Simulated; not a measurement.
Y2N in space group P4/mmm (No. 123; Y on 1a, Y on 1d, N on 1c), PBE+D3(BJ) (plane waves, PAW), all energies at zero smearing, with the estimated change up to a 700 eV cutoff added, with one set of potentials and settings (totals compare only within such a set). Cell of 3 atoms (2 Y, 1 N): -8085.311 eV.

```json
[
 {"element": "Y", "reference phase": "P6_3/mmc, 2 atoms in the cell", "E (eV/atom)": "-3849.0120"},
 {"element": "N", "reference phase": "P4_2/mnm, 4 atoms in the cell", "E (eV/atom)": "-384.0790"}
]
```

Formation energy per atom, worked out: (-8085.311 − 2×(-3849.0120) − 1×(-384.0790))/3 = -1.069 eV/atom (-103 kJ per mol of atoms), at 0 K, without zero-point energy or fitted corrections.

The cell is a constructed one: a structure type filled with these elements; neither database checked (COD, Materials Project) lists it. Whether it is the stable phase at ambient conditions was not checked. The cell was relaxed with PBE+D3(BJ) under the symmetry of its start; whether a distortion lowers the energy is not shown. The run is not spin-polarised. The references are the lowest solids computed at this level, not always the standard phases (solids in place of the gases).

Potentials: the later of the program's two PAW sets.
